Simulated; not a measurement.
CoPdO2 (PdCoO2, delafossite type, space group R-3m)

```
CoPdO2
1.0
    1.43097     0.82617     5.94471
   -1.43097     0.82617     5.94471
    0.00000    -1.65234     5.94471
Pd Co O
1 1 2
Direct
  0.00000   0.00000   0.00000
  0.50000   0.50000   0.50000
  0.11283   0.11283   0.11283
  0.88717   0.88717   0.88717
```

The slice is a (0001) plane (indices of the conventional cell) through the point (0.113, 0.113, 0.113) (fractional), spanned by u = [1 0 -1] and v = [-1 2 -1] in vectors of this cell: u (2.86 Å) and v (4.96 Å, at 90° to u). It covers one period; positions are fractions (u, v).

These are PBE (plane waves to 420 eV, PAW, scalar-relativistic) values and carry that method's errors. k mesh 16×16×16. Near the nuclei the fields are pseudised (PAW); where an atom keeps semicore shells as valence, they peak there. CoPdO2 is run without spin polarisation and with no Hubbard U. CoPdO2 was placed on the delafossite prototype, the structure in which this compound is known. CoPdO2 was relaxed with its symmetry unable to fall.

Predict the map of the valence electron density on the slice.


```
|@@@@%%**==--......--==**%%@@|
|%%%%##++==::..  ..::==++##%%|
|##**++==--..      ..--==++**|
|++++==--::..      ..::--==++|
|==----::....      ....::----|
|------::..............::----|
|==----::::::::--::::::::----|
|====------==========------==|
|==----====++******++====----|
|------==**##%%%%%%##**==----|
|::----++**%%@@@@@@%%**++----|
|::::--++##%%@@@@@@%%##++--::|
|....--==**%%@@@@@@%%**==--..|
|  ..::==++##%%%%%%##++==::..|
|    ..--==++**##**++==--..  |
|    ..::--==++++++==--::..  |
|    ....::----==----::....  |
|........::----------::......|
|--::::::::----==----::::::::|
|======------======------====|
|****++====----==----====++**|
|%%%%##**==----------==**##%%|
|@@@@%%**++----::----++**%%@@|
|@@@@%%##++--::::::--++##%%@@|
```
Scale: ten equal steps from -1.25 (start of ' ') to 0.88 (end of '@'), in the order ' .:-=+*#%@'. Values: log₁₀ of the valence density in e/Å³. The map has 14 points along u (two characters each, u = 0 at the left) and 24 along v (v = 0 in the bottom row). The scale is logarithmic, as a density can span decades between atoms and voids.
